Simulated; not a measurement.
ZnCl$_{2}$ in space group I-42d (No. 122; Cl on 8d, Zn on 4a) at seven volumes, the unnamed program at the PBE level (PAW), shape and atoms relaxed at each. One row is withheld.

| V (Å³/atom) | P (GPa) | gap on the k-mesh (eV) |
|---|---|---|
| 26.535 | 0.70 | 4.06 |
| 27.410 | 0.42 | 4.08 |
| 28.285 | ? | ? |
| 29.160 | 0.00 | 4.10 |
| 30.034 | -0.16 | 4.11 |
| 30.909 | -0.30 | 4.10 |
| 31.784 | -0.44 | 4.09 |

Question: Fit the shown pressures and predict the withheld one.

Answer: P = (3/2)B₀(x^(7/2) − x^(5/2))[1 + (3/4)(B′ − 4)(x − 1)] with x = (V₀/V)^(2/3). Least squares on the six rows gives V₀ = 29.173 Å³/atom, B₀ = 6.0 GPa, B′ = 4.16. At V = 28.285, x = 1.0208 and P = 0.20 GPa. The run itself gave 0.17 GPa.

Question: Do the same for the gap.

Answer: A parabola in y = ln(V/V₀) gives E_g = 4.10 + (0.1)y + (-3)y² eV; at y = -0.0309 that is 4.10 eV. The run gave 4.09 eV.

Its axis ratio c/a = 1.70 departs by over 6 % from that of the usual cell of this phase: another minimum, or an error of the functional. Symmetry was held in the PBE relaxation; its stability against distortions is not shown here. The volume lies over 15 % above that of the usual cell of this phase: another minimum, or an error of the functional.

Potentials: the later of the program's two PAW sets.
